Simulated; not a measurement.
Input file for the program:

Input:
```yaml
crystal:
  lattice:
    - [-1.9615819926, 1.9615819926, 3.9733046222]
    - [1.9615819926, -1.9615819926, 3.9733046222]
    - [1.9615819926, 1.9615819926, -3.9733046222]
  atoms:
    - { symbol: Cu, position: [0.0, 0.0, 0.0] }
    - { symbol: Au, position: [0.75, 0.25, 0.5] }
    - { symbol: Au, position: [0.25, 0.75, 0.5] }
    - { symbol: Au, position: [0.5, 0.5, 0.0] }
kpoints:
  mp_grid: { grid: [15, 15, 15] }
basis: { xc_grid: 2 }
hamiltonian:
  xc: lda
  pseudopotentials: { kind: paw }
scf:
  occupations: { method: gaussian, width: 0.1 }
relax:
  f_tol: 0.002
  max_steps: 60
  cell: { stress_tol: 0.015 }
output: { eigenvalues: true }
```

Output (shortened):

```
Pseudopotential: Cu, paw, valence charge 19
Pseudopotential: Au, paw, valence charge 19
Functional definition: SPW92
Crystal: 4 atoms, lattice volume = 61.154 Å³
Basis set: ecut = 420 eV, 1193 PW (Γ), exchange–correlation on 72×72×72 points (8 copies of the dense FFT grid, shifted against one another)
Bands: 46, of which v1, the nominal top of the filled ones, is band 38 counted from 1 (37 counted from 0)
Symmetry: 16 space group operations
Space group: I4/mmm (ITA 139), of the structure as read, at distance tolerance 3.9e-5 Å
k-points: 288 of 3375
SCF 1 converged in 7 iterations: F = -45150.634265 eV  dr2 = 6.28e-8
relax step   1: F+E_penalty+E_count = -45150.63426507 eV  Δ(F+E_penalty+E_count) = +0.000e0 eV  max|allowed force component| = 1.214e-17 eV/Å  Δτ_max = 0.0000 Å  P = +0.057 GPa  Ω = 61.154 Å³  (7 SCF iters, dr2 threshold 1.00e-7 eV, accepted)
Crystal: 4 atoms, lattice volume = 61.192 Å³
SCF 2 converged in 6 iterations: F = -45150.634326 eV  dr2 = 4.30e-10
relax step   2: F+E_penalty+E_count = -45150.63432619 eV  Δ(F+E_penalty+E_count) = -6.112e-5 eV  max|allowed force component| = 2.255e-17 eV/Å  Δτ_max = 0.0000 Å  P = -0.064 GPa  Ω = 61.192 Å³  energy of the carried Pulay correction = -1.354e-5 eV  (6 SCF …
Crystal: 4 atoms, lattice volume = 61.157 Å³
SCF 3 converged in 6 iterations: F = -45150.634371 eV  dr2 = 2.33e-10
relax step   3: F+E_penalty+E_count = -45150.63437064 eV  Δ(F+E_penalty+E_count) = -4.444e-5 eV  max|allowed force component| = 1.735e-17 eV/Å  Δτ_max = 0.0000 Å  P = +0.043 GPa  Ω = 61.157 Å³  energy of the carried Pulay correction = -1.625e-6 eV  (6 SCF …
Crystal: 4 atoms, lattice volume = 61.171 Å³
SCF 4 converged in 6 iterations: F = -45150.634369 eV  dr2 = 1.94e-11
relax step   4: F+E_penalty+E_count = -45150.63436864 eV  Δ(F+E_penalty+E_count) = +1.996e-6 eV  max|allowed force component| = 1.561e-17 eV/Å  Δτ_max = 0.0000 Å  P = -0.002 GPa  Ω = 61.171 Å³  energy of the carried Pulay correction = -6.701e-6 eV  (6 SCF …
Crystal: 4 atoms, lattice volume = 61.171 Å³
SCF 5 converged in 8 iterations: F = -45150.634376 eV  dr2 = 2.98e-15
relax step   5: F+E_penalty+E_count = -45150.63437583 eV  Δ(F+E_penalty+E_count) = -7.194e-6 eV  max|allowed force component| = 6.939e-18 eV/Å  Δτ_max = 0.0000 Å  P = -0.002 GPa  Ω = 61.171 Å³  stress off target by 2.22e-3 GPa  SCF on the basis re-selected at …
SCF converged after 8 iterations
Stability not checked: this state was not tested for a lower state beside it, because too few of the mixer's solves of this state at the end of the SCF gave a …
Free energy (F): -45150.634376 eV
Harris-Foulkes:  -45150.634376 eV  (|F-HF|=1.46e-11)
Internal energy: -45150.628988 eV  (E = F + TS)
E sigma→0 (E₀):  -45150.631682 eV
Entropy (-TS):   -0.005388 eV (-1.347 meV/atom)
Fermi energy:    20.395596 eV
--- Per-component energies (eV) ---
  E_band       = -935.563762
  E_kinetic    = 2118.108337
  E_local      = -9162.560157  (includes V_loc(G=0)·N_el)
  E_nonlocal   = 642.921811
  E_hartree    = 3985.333757
  E_xc         = -770.540895
  E_vxc        = -942.302729  (∫ρ·V_xc dr)
  E_paw        = -29868.321411  (= ΣΔE_a)
  E_vpaw       = -1562.402723  (= ΣTr[D̂ρ^β])
  E_aug_tail   = 0.004183  (compensation charges beyond the density's cutoff)
  E_ewald      = -12097.592426
  E_core_change = 2.017813  (= ΣΔE_core)
  E_smearing   = -0.005388  (= −TS)
  E_closure    = 0.000000  (closes the sum)
  Σ components = -45150.634376   (vs F -45150.634376, Δ=0.00e0)
--- Forces (eV/Å), atoms counted from 1 ---
  atom   1  Cu     0.00000000     0.00000000     0.00000000
  atom   2  Au     0.00000000     0.00000000     0.00000000
  atom   3  Au     0.00000000     0.00000000     0.00000000
  atom   4  Au     0.00000000     0.00000000     0.00000000
  max |Σ_I F_I| component: 1.39e-17 eV/Å
--- Stress (GPa, compression-positive) ---
       -0.002220       0.000000       0.000000
        0.000000      -0.002220       0.000000
        0.000000       0.000000      -0.001814
  P = ⅓ Tr σ = -0.0021 GPa (-0.021 kbar)
--- Band table (eV; the first three rows and the last of 288) ---
  k-point 0: bands = ["-91.0283", "-85.5356", "-85.5206", "-85.4086", "-48.8647", "-48.8604", "-48.8604", "-36.9404", "-36.9404", "-36.9280", "-36.8248", "-36.8032", "-36.8032", "-36.7045", "-36.7045", "-36.6847", "10.1054", "13.1867", "13.4544", "13.7162", …
  k-point 1: bands = ["-91.0283", "-85.5353", "-85.5210", "-85.4086", "-48.8647", "-48.8604", "-48.8604", "-36.9472", "-36.9328", "-36.9202", "-36.8311", "-36.8083", "-36.7986", "-36.7074", "-36.7029", "-36.6857", "10.2149", "13.2523", "13.5139", "13.7849", …
  k-point 2: bands = ["-91.0283", "-85.5343", "-85.5218", "-85.4087", "-48.8647", "-48.8604", "-48.8604", "-36.9574", "-36.9112", "-36.9073", "-36.8434", "-36.8241", "-36.7906", "-36.7143", "-36.6989", "-36.6886", "10.5353", "13.4102", "13.7109", "13.9833", …
  k-point 287: bands = ["-91.0283", "-85.5347", "-85.5208", "-85.4093", "-48.8646", "-48.8604", "-48.8604", "-36.9571", "-36.9569", "-36.8584", "-36.8236", "-36.7855", "-36.7784", "-36.7511", "-36.7123", "-36.7117", "12.2288", "12.8394", "13.2320", "13.5651", …
--- Relaxed structure (4 steps of the walk, 4 accepted, 1 SCFs on fresh bases) ---
  F+E_penalty+E_count = -45150.63437583 eV   max|allowed force component| = 6.939e-18 eV/Å   (the final SCF, on the basis selected at the relaxed cell)
  cell:  # Å, volume = 61.1713 Å³
    - [-1.9643787975487896, 1.9643787975487896, 3.963117088968436]
    - [1.9643787975487896, -1.9643787975487896, 3.963117088968436]
    - [1.9643787975487896, 1.9643787975487896, -3.963117088968436]
  atoms:
    - { symbol: Cu, position: [0.0, 0.0, 0.0] }
    - { symbol: Au, position: [0.75, 0.25000000000000006, 0.5] }
    - { symbol: Au, position: [0.25000000000000006, 0.75, 0.5] }
    - { symbol: Au, position: [0.5, 0.5, 0.0] }
```

Cost: about 2.9 core-minutes (a rough figure) on shared cores.

The workflow started from a Materials Project entry (that database holds measured and hypothetical structures alike); the Crystallography Open Database copy checked does not list it. COD files the formula under space group No. 221. Whether it is the stable phase at ambient conditions was not checked. The LDA relaxation kept the symmetry of its start; whether a distortion lowers the energy is not shown. No spin polarisation was allowed. Spin–orbit coupling is left out wherever it is not named.

Potentials: the later of the program's two PAW sets.

The program is a plane-wave DFT code.
